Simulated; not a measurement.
A starting guess for Ba2Ti2N3F3:

```xyz
10
Lattice="4.0077 0.0000 0.0000 0.0000 4.0077 0.0000 0.0000 0.0000 8.0154" Properties=species:S:1:pos:R:3 pbc="T T T"
Ba     2.0038     2.0038     0.0000
Ti     0.0000     0.0000     6.0115
F      2.0038     0.0000     6.0115
N      0.0000     2.0038     6.0115
F      0.0000     0.0000     0.0000
Ba     2.0038     2.0038     4.0077
Ti     0.0000     0.0000     2.0038
N      2.0038     0.0000     2.0038
F      0.0000     2.0038     2.0038
N      0.0000     0.0000     4.0077
```

Spin-polarised; directions of the starting spins, atom by atom: 0 ↑ 0 0 0 0 ↑ 0 0 0.

Task: What pressure and largest force component does r²SCAN (plane waves, PAW) find here?

Result: 9.8 GPa and 5.83 eV/Å.

Task: Cell and atoms are relaxed under the start's symmetry. What changes?

Result: The volume grows by 7.4 % and the energy changes by -160 meV/atom; space group P-4m2. Structure at the end of this first relaxation, on a coarse k-mesh:
```xyz
10
Lattice="4.0487 0.0000 0.0000 0.0000 4.0487 0.0000 0.0000 0.0000 8.4339" Properties=species:S:1:pos:R:3 pbc="T T T"
Ba     2.0244     2.0244     0.0000
Ti     0.0000     0.0000     6.0982
F      2.0244     0.0000     6.4466
N      0.0000     2.0244     6.3286
F      0.0000     0.0000     0.0000
Ba     2.0244     2.0244     4.2170
Ti     0.0000     0.0000     2.3358
N      2.0244     0.0000     2.1053
F      0.0000     2.0244     1.9873
N      0.0000     0.0000     4.2170
```

The start of the workflow was typed in or built on a structure type; neither database checked (COD, Materials Project) lists it. Whether it is the stable phase at ambient conditions was not checked. The r²SCAN relaxation kept the symmetry of its start; whether a distortion lowers the energy is not shown. The workflow began spin-polarised and lost its moments. Spin–orbit coupling is left out wherever it is not named.

Potentials: the earlier of the program's two PAW sets. The files were generated under PBE; for other functionals the program regenerates the frozen cores, and for LDA and PBEsol the local potential too.
